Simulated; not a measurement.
## A decomposition energy, worked out: Tm2N

These are results of DFT PBE, scalar-relativistic, plane waves, PAW, and for the lanthanide a 4f-in-core norm-conserving potential, not measurements. Settings: cutoff 690 eV, Γ-centred meshes spaced at most about 0.3 Å⁻¹, and about 0.25 Å⁻¹ or finer for metals (2π included), Gaussian smearing. No spin polarisation.

Energies over the elements count from the elements' standard structures at the same level (N₂ as a molecule), with no fitted energy shifts.

Temperature and zero-point effects are left out.

A trial structure of Tm2N (reached from: Ti2H type (Pn-3m); relaxed: space group Pn-3m (No. 224), a = 5.141 Å) has a formation energy of -0.798 eV/atom. At its composition the lowest mixture among the elements and 1 reference phase computed alike (others may be missing) consists of these:

```
      phase             source  ΔE_f (eV/atom)
 Tm (solid)            element           0.000
TmN (Fm-3m)  Materials Project          -1.803
```

Question: Write the balanced decomposition and find its energy per atom, per formula unit and per mole of formula units.

Answer: Balancing Tm and N gives Tm2N → Tm + TmN. The left side holds 3 atoms, and the products take 1/3 (Tm) and 2/3 (TmN) of them. The mixture therefore lies at 1/3 × (0.000) + 2/3 × (-1.803) = -1.202 eV/atom. The reaction energy is -1.202 − (-0.798) = -0.404 eV/atom. Times 3 atoms that is -1.212 eV per Tm2N, and times 96.485 it is -117 kJ per mole of Tm2N. Decomposition is downhill, so the trial structure is unstable against this mixture.

The lanthanide is trivalent by construction, without f bands, f moments or other valences. The reference runs of the other elements, and any phases without the lanthanide, used 420 eV, which shifts energies against them by under 10 meV/atom. The lanthanide's reference is the lowest of its hcp, dhcp and fcc cells.
